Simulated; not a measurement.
A starting guess for La3Tl:

```yaml
crystal:
  lattice:
    - [5.06000, 0.00000, 0.00000]
    - [0.00000, 5.06000, 0.00000]
    - [0.00000, 0.00000, 5.06000]
  atoms:
    - { symbol: Tl, position: [0.00000, 0.00000, 0.00000] }
    - { symbol: La, position: [0.00000, 0.50000, 0.50000] }
    - { symbol: La, position: [0.50000, 0.00000, 0.50000] }
    - { symbol: La, position: [0.50000, 0.50000, 0.00000] }
```

Problem. What pressure does the unnamed program at the r²SCAN level (PAW) find here?

Solution. 0.2 GPa.

Problem. Cell and atoms are relaxed under the start's symmetry. What changes?

Solution. The volume grows by 0.5 % and the energy changes by 0 meV/atom; space group Pm-3m. Structure at the end of this first relaxation, on a coarse k-mesh:
```yaml
crystal:
  lattice:
    - [5.06857, 0.00000, 0.00000]
    - [0.00000, 5.06857, 0.00000]
    - [0.00000, 0.00000, 5.06857]
  atoms:
    - { symbol: Tl, position: [0.00000, 0.00000, 0.00000] }
    - { symbol: La, position: [0.00000, 0.50000, 0.50000] }
    - { symbol: La, position: [0.50000, 0.00000, 0.50000] }
    - { symbol: La, position: [0.50000, 0.50000, 0.00000] }
```

The workflow started from an entry of the Crystallography Open Database (COD). Its standing as an ambient phase is unchecked. The cell was relaxed with r²SCAN under the symmetry of its start; its stability against distortions is not shown here. Spin–orbit coupling is left out wherever it is not named.

Potentials: the later of the program's two PAW sets.
